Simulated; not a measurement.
An input:

Input:
```yaml
crystal:
  lattice:
    - [4.1646308537, 0.0, 0.0]
    - [-2.0823154268, 3.6066761167, 0.0]
    - [0.0, 0.0, 26.659904886]
  atoms:
    - { symbol: Cd, position: [0.0, 0.0, 0.0] }
    - { symbol: Cd, position: [0.6666666667, 0.3333333333, 0.749949373] }
    - { symbol: Cd, position: [0.3333333333, 0.6666666667, 0.250050627] }
    - { symbol: Cd, position: [0.0, 0.0, 0.5] }
    - { symbol: I, position: [0.0, 0.0, 0.3134799672] }
    - { symbol: I, position: [0.0, 0.0, 0.6865200328] }
    - { symbol: I, position: [0.6666666667, 0.3333333333, 0.4365552957] }
    - { symbol: I, position: [0.3333333333, 0.6666666667, 0.5634447043] }
    - { symbol: I, position: [0.3333333333, 0.6666666667, 0.8134009844] }
    - { symbol: I, position: [0.6666666667, 0.3333333333, 0.1865990156] }
    - { symbol: I, position: [0.6666666667, 0.3333333333, 0.9365513786] }
    - { symbol: I, position: [0.3333333333, 0.6666666667, 0.0634486214] }
kpoints:
  mp_grid: { grid: [8, 8, 1] }
basis: { xc_grid: 2 }
hamiltonian:
  xc: lda
  pseudopotentials: { kind: paw }
scf:
  occupations: { method: gaussian, width: 0.01 }
relax:
  f_tol: 0.002
  max_steps: 60
  cell: { stress_tol: 0.008 }
output: { eigenvalues: true }
```

Question: How many symmetry operations and irreducible k-points will the run report?

Answer: 12 operations, 10 of 64 k-points.

Question: With a cutoff of 420 eV, how many plane waves at Γ?

Answer: 7727.

It took roughly 2.3 core-minutes on shared server cores.

Space group P-3m1. The workflow started from a Materials Project entry (that database holds measured and hypothetical structures alike); the Crystallography Open Database files this formula in space group No. 164, but the cells were not matched. Its standing as an ambient phase is unchecked. Symmetry was held in the LDA relaxation; whether a distortion lowers the energy is not shown. A crystal of weakly bound layers computed without a dispersion correction: the cell and the soft elastic constants depend strongly on that. Scalar-relativistic: spin–orbit coupling is off unless named, which matters more the heavier the elements.

Potentials: the later of the program's two PAW sets.

The program is a plane-wave DFT code.
